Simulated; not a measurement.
Relaxed-ion elastic tensor of SnS in space group Pnma (No. 62; Sn on 4c, S on 4c) in GPa (Voigt order), the unnamed program at the r²SCAN+D4 level (PAW); density 4.90 g/cm³, 25.56 Å³ per atom.

```
32.3   9.0  10.0   0.0   0.0   0.0
 9.0  74.7  29.3   0.0   0.0   0.0
10.0  29.3  28.8   0.0   0.0   0.0
 0.0   0.0   0.0  32.3   0.0   0.0
 0.0   0.0   0.0   0.0  18.8   0.0
 0.0   0.0   0.0   0.0   0.0  19.8
```

**Question.** Is the crystal mechanically stable?

**Answer.** Yes: the smallest eigenvalue of C is 13.1 GPa.

**Question.** Work out the Voigt, Reuss and Hill averages.

**Answer.** K_V = 25.8, K_R = 20.2, K_H = 23.0; G_V = 20.0, G_R = 14.7, G_H = 17.4 GPa.

**Question.** Give Young's modulus, Poisson's ratio, Pugh's ratio and the universal anisotropy index.

**Answer.** E = 9KG/(3K + G) = 41.6 GPa; ν = 0.20; K/G = 1.33 (brittle by the Pugh limit of 1.75); A_U = 5G_V/G_R + K_V/K_R − 6 = 2.10.

**Question.** Estimate the sound speeds and the Debye temperature.

**Answer.** v_l = √((K + 4G/3)/ρ) = 3070 m/s, v_t = √(G/ρ) = 1880 m/s, mean 2080 m/s; Θ = (h/k)(3n/4πV)^(1/3) v_m = 210 K.

**Question.** How much does each axis shrink under pressure?

**Answer.** Linear compressibilities β_i = Σ_j S_ij (j = 1 to 3): x 23, y 0.20, z 27 per TPa.

Symmetry was held in the r²SCAN+D4 relaxation; of distortions, only those at the zone centre were tested. Scalar-relativistic: spin–orbit coupling is off unless named, which matters more the heavier the elements.

Potentials: the later of the program's two PAW sets.
